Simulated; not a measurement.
**Question.** Each is relaxed and computed with an electronic-structure code at the r²SCAN level (PAW). Which is the only one with a gap?
A. Al2O3, corundum
B. AlSiMo6, Pm-3 (Al on 1b, Si on 1a, Mo on 6f)
C. La3Al4Si6, P-3m1 (Pearson symbol hP13)
D. LaAl2Ge2, P-3m1 (La on 1a, Al on 2d, Ge on 2d)

**Answer.** A, Al2O3, corundum. Al2O3: gap 7.15 eV (direct); LaAl2Ge2: metal; La3Al4Si6: metal; AlSiMo6: metal. Standing as an ambient phase not checked: LaAl2Ge2, P-3m1 (La on 1a, Al on 2d, Ge on 2d); La3Al4Si6, P-3m1 (Pearson symbol hP13); AlSiMo6, Pm-3 (Al on 1b, Si on 1a, Mo on 6f). Perhaps ordered models of mixed-site phases: AlSiMo6, Pm-3 (Al on 1b, Si on 1a, Mo on 6f). All cells were relaxed under the symmetry of their starts (and spin orders); stability against distortions was not tested throughout. Rows with no word on spin ran without spin polarisation. Spin–orbit coupling is left out wherever it is not named.

Potentials: the earlier of the program's two PAW sets. The files were generated under PBE; for other functionals the program regenerates the frozen cores, and for LDA and PBEsol the local potential too.
